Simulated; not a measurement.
SnSe:
```
CELL_PARAMETERS angstrom
      1.98471    -5.55873     0.00000
      1.98471     5.55873     0.00000
      0.00000     0.00000     6.21694
ATOMIC_POSITIONS crystal
  Sn 0.15832 0.84168 0.25000
  Sn 0.84168 0.15832 0.75000
  Se 0.83017 0.16983 0.25000
  Se 0.16983 0.83017 0.75000
```

The unnamed program at the PBE+D3(BJ) level (PAW) gives a gap of 0.37 eV without spin–orbit coupling, maximum on the Y–C0 line, 32 % of the way from Y, minimum on the Σ0–Γ line, 34 % of the way from Σ0.

Question: What happens when spin–orbit coupling is switched on?

Answer: The gap shrinks by 0.01 eV, to 0.36 eV; maximum on the Y–C0 line, 32 % of the way from Y, minimum on the Σ0–Γ line, 34 % of the way from Σ0.

Question: Give the electron effective mass with spin–orbit coupling.

Answer: 0.29, 0.35, 1.4 mₑ (principal values).

Question: Give the hole effective mass with spin–orbit coupling.

Answer: 0.31, 0.48, 2.1 mₑ (principal values).

Space group Cmcm. This is a known high-temperature phase of the composition, computed here at zero pressure and temperature. Symmetry was held in the PBE+D3(BJ) relaxation. At this level the phase is dynamically unstable (imaginary phonons).

Potentials: the later of the program's two PAW sets.
